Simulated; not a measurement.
CoBi₃:
```yaml
crystal:
  lattice:
    - [4.75025, 0.00000, 0.00000]
    - [0.00000, 4.75025, 0.00000]
    - [0.00000, 0.00000, 4.75025]
  atoms:
    - { symbol: Bi, position: [0.00000, 0.50000, 0.50000] }
    - { symbol: Bi, position: [0.50000, 0.50000, 0.00000] }
    - { symbol: Bi, position: [0.50000, 0.00000, 0.50000] }
    - { symbol: Co, position: [0.00000, 0.00000, 0.00000] }
```
The run is spin-polarised; directions of the spins, atom by atom: 0 0 0 ↑. The atoms sit on cubic sites, but the electrons settled in a state of lower, trigonal symmetry (axis along a body diagonal), which splits levels that cubic symmetry would keep threefold.

Relaxed with PBE. Special points in fractions of this cell's reciprocal vectors: Γ (0.000, 0.000, 0.000); X (0.000, 0.500, 0.000); M (0.500, 0.500, 0.000); R (0.500, 0.500, 0.500).

### Question
List the band energies nearest the Fermi level at these points for PBE (plane waves, PAW).

### Answer
In eV from the Fermi level; about four levels below and three above (degenerate sets whole), none deeper than 8.9 eV; points with the same levels are listed once.

| k | below | above |
|---|---|---|
| Γ ↑ | -1.76 -1.53 -1.53 -0.74 | 1.08 1.08 1.08 |
| X ↑ | -1.27 -1.27 -1.27 -0.55 | 0.43 3.02 3.03 |
| M ↑ | -1.50 -1.09 -1.09 -1.07 | 0.05 0.15 2.27 |
| R ↑ | -1.60 -1.47 -1.47 -1.44 | 4.27 4.27 4.81 4.81 4.81 |
| Γ ↓ | -0.57 -0.57 -0.51 -0.36 | 0.01 0.01 1.01 1.01 1.01 |
| X ↓ | -1.31 -1.31 -0.54 -0.47 -0.18 | 0.21 0.31 0.99 |
| M ↓ | -1.13 -1.13 -1.05 -0.55 -0.51 | 0.07 1.05 1.20 |
| R ↓ | -1.20 -0.45 -0.45 -0.15 | 0.23 0.23 4.28 4.28 |

Space group Pm-3m (Cu3Au type). A made-up cell: these elements were put on the sites of a structure type; neither database checked (COD, Materials Project) lists it. Its standing as an ambient phase is unchecked. Symmetry was held in the PBE relaxation; its stability against distortions is not shown here. Spin order of the final state: ferromagnetic, the only order run, not a proven ground state. The cell computed holds one magnetic atom, so no antiferromagnetic order was within reach. Other orbital occupations within this spin state were not tried. Spin–orbit coupling is left out wherever it is not named.

Potentials: the earlier of the program's two PAW sets.
